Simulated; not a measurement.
BP in space group Pnma (No. 62; B on 4c, P on 4c) at seven volumes, LDA (plane waves, PAW), shape and atoms relaxed at each. One row is withheld.

| V (Å³/atom) | P (GPa) | gap on the k-mesh (eV) |
|---|---|---|
| 12.011 | ? | ? |
| 12.407 | 9.31 | 0.63 |
| 12.803 | 4.41 | 0.63 |
| 13.199 | 0.00 | 0.64 |
| 13.595 | -3.85 | 0.65 |
| 13.991 | -7.21 | 0.67 |
| 14.387 | -10.13 | 0.69 |

**Question.** Fit the shown pressures and predict the withheld one.

**Answer.** P = (3/2)B₀(x^(7/2) − x^(5/2))[1 + (3/4)(B′ − 4)(x − 1)] with x = (V₀/V)^(2/3). Least squares on the six rows gives V₀ = 13.199 Å³/atom, B₀ = 136 GPa, B′ = 3.32. At V = 12.011, x = 1.0649 and P = 14.98 GPa. The run itself gave 14.03 GPa.

**Question.** Do the same for the gap.

**Answer.** A parabola in y = ln(V/V₀) gives E_g = 0.64 + (0.3)y + (3)y² eV; at y = -0.0943 the fit with unrounded coefficients gives 0.63 eV. The run gave 0.65 eV.

The start of the workflow was typed in or built on a structure type; neither database checked (COD, Materials Project) lists it. It is not the phase usual at ambient conditions (space group No. 216). The LDA relaxation kept the symmetry of its start; phonons on a q-mesh show no instability. The volume moved by 22 % from the start of the relaxation.

Potentials: the later of the program's two PAW sets.
